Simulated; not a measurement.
A starting guess for Nb:

```
CELL_PARAMETERS angstrom
      2.94563     0.00000     0.00000
     -1.47281     2.55099     0.00000
      0.00000     0.00000     4.78250
ATOMIC_POSITIONS crystal
  Nb 0.33333 0.66667 0.25000
  Nb 0.66667 0.33333 0.75000
```

What pressure does plane-wave PAW PBEsol find here?

0.6 GPa.

Cell and atoms are relaxed under the start's symmetry. What changes?

The volume grows by 0.3 % and the energy changes by -65 meV/atom; space group P6_3/mmc. Structure at the end of this first relaxation, on a coarse k-mesh:
```
CELL_PARAMETERS angstrom
      2.83157     0.00000     0.00000
     -1.41578     2.45221     0.00000
      0.00000     0.00000     5.19314
ATOMIC_POSITIONS crystal
  Nb 0.33333 0.66667 0.25000
  Nb 0.66667 0.33333 0.75000
```

The start of the workflow was typed in or built on a structure type; the Crystallography Open Database copy checked does not list it. It is not the phase usual at ambient conditions (space group No. 229). The cell was relaxed with PBEsol under the symmetry of its start; its stability against distortions is not shown here. The run is not spin-polarised.

Potentials: the later of the program's two PAW sets.
